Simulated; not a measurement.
With the unnamed program at the PBEsol level (PAW), LaAs in the rock salt structure (Fm-3m) relaxes to a = 6.110 Å. La has 6 nearest neighbours from 3.06 Å (octahedral); As has 6 nearest neighbours from 3.06 Å (octahedral). Its formation energy from the elements is -1.54 eV/atom, with no fitted shifts.

Electronic character: metallic (no gap). Gap from PBEsol with spin–orbit coupling: none (metallic).

The bulk modulus is 70.9 GPa. The relaxed-ion elastic constants in GPa are C11 = 168, C12 = 22.5, C44 = 28.3. The elastic constants imply a Debye temperature near 280 K. The highest mode at Γ lies at 131 cm⁻¹.

The workflow started from a Materials Project entry (that database holds measured and hypothetical structures alike); the Crystallography Open Database files this formula in space group No. 225, but the cells were not matched. Whether it is the stable phase at ambient conditions was not checked. The cell was relaxed with PBEsol under the symmetry of its start; of distortions, only those at the zone centre were tested. As this level gives no gap, shear constants depend on the k-mesh and smearing (Fermi–Dirac, 0.1 eV here). As this level gives no gap, phonon frequencies hold no LO–TO term and depend on the k-mesh and smearing (Fermi–Dirac, 0.1 eV here). The references are the lowest solids computed at this level, not always the standard phases. Spin–orbit coupling is left out wherever it is not named.

Potentials: the later of the program's two PAW sets.
